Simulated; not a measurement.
A relaxed structure of Ga. Computed with PBEsol (plane waves to 420 eV, PAW, scalar-relativistic).

```cif
data_Ga4
_chemical_formula_sum 'Ga4'
_space_group_name_H-M_alt 'P 1'
_space_group_IT_number 1
_cell_length_a 4.40505
_cell_length_b 4.40505
_cell_length_c 4.48951
_cell_angle_alpha 90.000
_cell_angle_beta 90.000
_cell_angle_gamma 118.871
loop_
_space_group_symop_operation_xyz
  'x, y, z'
loop_
_atom_site_label
_atom_site_type_symbol
_atom_site_fract_x
_atom_site_fract_y
_atom_site_fract_z
_atom_site_occupancy
Ga1 Ga 0.34401 0.65599 0.58405 1
Ga2 Ga 0.65599 0.34401 0.41595 1
Ga3 Ga 0.84401 0.15599 0.91595 1
Ga4 Ga 0.15599 0.84401 0.08405 1
```

Question: Find the space group and the Wyckoff positions (tolerance 0.01 Å).

Answer: Space group Cmce (No. 64); a = 4.480 Å, b = 7.586 Å, c = 4.490 Å, α = 90.00°, β = 90.00°, γ = 90.00°

```csv
atom,site,symmetry,x,y,z
Ga,8f,m..,0.0000,0.3440,0.4159
```

This is the AFLOW prototype A_oC8_64_f (A11, as in Ga).

Question: Give the shortest distances between elements (the closest pairs, up to four, under 3.6 Å).

Answer: Ga–Ga 2.48 Å.

* **Volume per atom**: 19.07 Å³
* **Density**: 6.07 g/cm³
* **Band gap**: no gap (metallic)
* **Density of states at the Fermi level**: about 0.19 states/eV/atom (0.05 eV Fermi–Dirac broadening, 12×12×10 k-mesh)

No spin polarisation in the result.

The run could not lose the symmetry of its start.
